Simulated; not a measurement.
A starting guess for ReB2:

```yaml
crystal:
  lattice:
    - [3.02344, 0.00000, 0.00000]
    - [-1.51172, 2.61837, 0.00000]
    - [0.00000, 0.00000, 3.27366]
  atoms:
    - { symbol: Re, position: [0.00000, 0.00000, 0.00000] }
    - { symbol: B, position: [0.33333, 0.66667, 0.50000] }
    - { symbol: B, position: [0.66667, 0.33333, 0.50000] }
```

Q: What pressure does the unnamed program at the r²SCAN level (PAW) find here?

A: -1.7 GPa.

Q: Cell and atoms are relaxed under the start's symmetry. What changes?

A: The volume grows by 0.0 % and the energy changes by -46 meV/atom; space group P6/mmm. Structure at the end of this first relaxation, on a coarse k-mesh:
```yaml
crystal:
  lattice:
    - [2.93552, 0.00000, 0.00000]
    - [-1.46776, 2.54223, 0.00000]
    - [0.00000, 0.00000, 3.47326]
  atoms:
    - { symbol: Re, position: [0.00000, 0.00000, 0.00000] }
    - { symbol: B, position: [0.33333, 0.66667, 0.50000] }
    - { symbol: B, position: [0.66667, 0.33333, 0.50000] }
```

A made-up cell: these elements were put on the sites of a structure type; neither database checked (COD, Materials Project) lists it. COD files the formula under space group No. 194, so this cell is another polymorph or a model. Whether it is the stable phase at ambient conditions was not checked. The r²SCAN relaxation kept the symmetry of its start; its stability against distortions is not shown here. No spin polarisation was allowed. Spin–orbit coupling is left out wherever it is not named.

Potentials: the earlier of the program's two PAW sets. The files were generated under PBE; for other functionals the program regenerates the frozen cores, and for LDA and PBEsol the local potential too.
